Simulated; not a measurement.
**Energy ranking of CaI3 structures**

The calculation used an electronic-structure code, DFT PBE, scalar-relativistic, plane waves, PAW. Settings: cutoff 420 eV, Γ-centred meshes spaced at most about 0.3 Å⁻¹, and about 0.25 Å⁻¹ or finer for metals (2π included), Gaussian smearing. No spin polarisation.

The zero of energy is the elements' standard structures at the same level; no fitted shifts are applied.

These are static total energies at zero pressure. Only the structures computed here compete, so a lower one can exist. The k mesh leaves some 4 meV/atom of noise in the energy of each metallic cell. No dispersion correction is applied, so the spacing and binding between layers, chains or molecules are poorly described (P4/mmm), and this can change margins and order among such cells. Spin–orbit coupling, which can matter for I, is left out. In P6/mmm, P4/mmm an odd number of electrons in the primitive cell allows no gap without spin; a larger cell or a magnetic state could open one. A magnetic state wasn't ruled out in cells without spin, among them P6/mmm, P6_3/mmc, P4/mmm. The reference form of I is held partly by dispersion forces, which this level lacks.

Invented guesses were relaxed alike, and ends that match in structure were merged. ΔE counts from the first row. Coordination counts I atoms around Ca (those within 1.25 times the shortest such distance or 1.15 times the sum of covalent radii; a plus sign parts nearer from farther groups). The ends were matched against large subsets of the Crystallography Open Database and the Materials Project, so a missing match doesn't prove that a structure is unreported.

```
#                reached from         type and space group  atoms  Å³/atom  coordination  ΔE (meV/atom)  gap on mesh (eV)  in databases
1     anti-Li3N type (P6/mmm)  anti-Li3N, P6/mmm (No. 191)      4     46.1        Ca 2+6              0              0.00      no match
2  anti-Na3As type (P6_3/mmc)           P6_3/mmc (No. 194)      8     38.2        Ca 5+6             52              0.00      no match
3                 random cell             P4/mmm (No. 123)      4     53.4          Ca 6             55              0.00      no match
```

The lowest: Space group P6/mmm (No. 191), hexagonal, a = 5.934 Å, c = 6.044 Å. Ca is surrounded by 2 I at 3.02 Å and 6 I at 3.43 Å; I on a site of symmetry 6/mmm is surrounded by 2 Ca at 3.02 Å; around I on a site of symmetry -6m2 lie 3 Ca at 3.43 Å and 3 I at 3.43 Å. Its energy over the elements is −0.95 eV/atom. Whether it is stable depends on the other phases of the system, which aren't compared here. An observed structure of this formula, if there is one, may be missing.

Space group P6/mmm (No. 191). a = 5.934 Å, b = 5.934 Å, c = 6.044 Å, α = 90.00°, β = 90.00°, γ = 120.00°
| atom | site | symmetry | x | y | z |
| --- | --- | --- | --- | --- | --- |
| Ca | 1a | 6/mmm | 0.0000 | 0.0000 | 0.0000 |
| I | 1b | 6/mmm | 0.0000 | 0.0000 | 0.5000 |
| I | 2c | -6m2 | 0.3333 | 0.6667 | 0.0000 |

The second: Space group P6_3/mmc (No. 194), hexagonal, a = 5.859 Å, c = 10.285 Å. Ca is surrounded by 2 I at 3.17 Å, 3 I at 3.38 Å and 6 I at 3.92 Å; I on a site of symmetry -6m2 has 3 Ca at 3.38 Å and 6 I at 3.92 Å; around I on a site of symmetry 3m lie 1 Ca at 3.17 Å, 3 I at 3.59 Å, 4 I at 3.92–3.94 Å and 3 Ca at 3.92 Å. Counting I atoms around Ca, the first has Ca 2+6 and the second has Ca 5+6. Cells relaxed within their symmetry can be saddle points.

Space group P6_3/mmc (No. 194). a = 5.859 Å, b = 5.859 Å, c = 10.285 Å, α = 90.00°, β = 90.00°, γ = 120.00°
| atom | site | symmetry | x | y | z |
| --- | --- | --- | --- | --- | --- |
| Ca | 2c | -6m2 | 0.3333 | 0.6667 | 0.2500 |
| I | 2b | -6m2 | 0.0000 | 0.0000 | 0.2500 |
| I | 4f | 3m. | 0.3333 | 0.6667 | 0.5584 |

Some structure types and database cells were kept out of the candidates from the start, so a known form may be missing.
